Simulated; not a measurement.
# GaB2As3 and its competing phases

All numbers below come from DFT PBE, scalar-relativistic, plane waves, PAW. All cells share a 420 eV cutoff and Γ-centred k meshes spaced at most about 0.3 Å⁻¹ (2π included). No spin polarisation.

The zero of energy is the elements' standard structures at the same level; no fitted shifts are applied.

All energies are static (0 K, no zero-point motion). The reference form of As is held partly by dispersion forces, which this level lacks.

The competitors are the elements and 4 reference phases of this chemical system (from databases or known types: B6As, BAs, Ga3As, GaAs), relaxed at the same level; other known phases may be missing.

The candidate was reached from: Ga and B ordered on wurtzite sites.

```
Ga B As
1.0
     5.39977   -3.11973    0.00000
     5.39977    3.11973    0.00000
     0.00000    0.00000    5.91739
Ga B As
2 4 6
Direct
  0.83046 0.16954 0.50015
  0.16954 0.83046 0.00015
  0.17172 0.48341 0.49833
  0.51659 0.82829 0.49833
  0.48341 0.17172 0.99833
  0.82829 0.51659 0.99833
  0.16051 0.46589 0.85840
  0.78642 0.21358 0.90839
  0.53411 0.83949 0.85840
  0.46589 0.16051 0.35840
  0.21358 0.78642 0.40839
  0.83949 0.53411 0.35840
```

Task: Where does it stand against these competitors?

Result: Not stable. Its formation energy is -0.035 eV/atom. The lowest competing mixture at this composition is this:

```json
{"phase": "As", "space group": "-", "source": "element", "share of atoms": "0.2778", "ΔE_f (eV/atom)": "-0.0010"}
{"phase": "B6As", "space group": "R-3m (No. 166)", "source": "Materials Project", "share of atoms": "0.3889", "ΔE_f (eV/atom)": "-0.174"}
{"phase": "GaAs", "space group": "F-43m (No. 216)", "source": "COD", "share of atoms": "0.3333", "ΔE_f (eV/atom)": "-0.352"}
```

The lowest database cell of As (-0.0010) lies slightly below the reference, hence the non-zero entry.

The mixture lies at -0.185 eV/atom, and the candidate lies 150 meV/atom above it. The candidate matches no cell in the subsets of the Crystallography Open Database and the Materials Project at hand. It is metastable at best. Whether it is a true minimum wasn't tested by phonons.
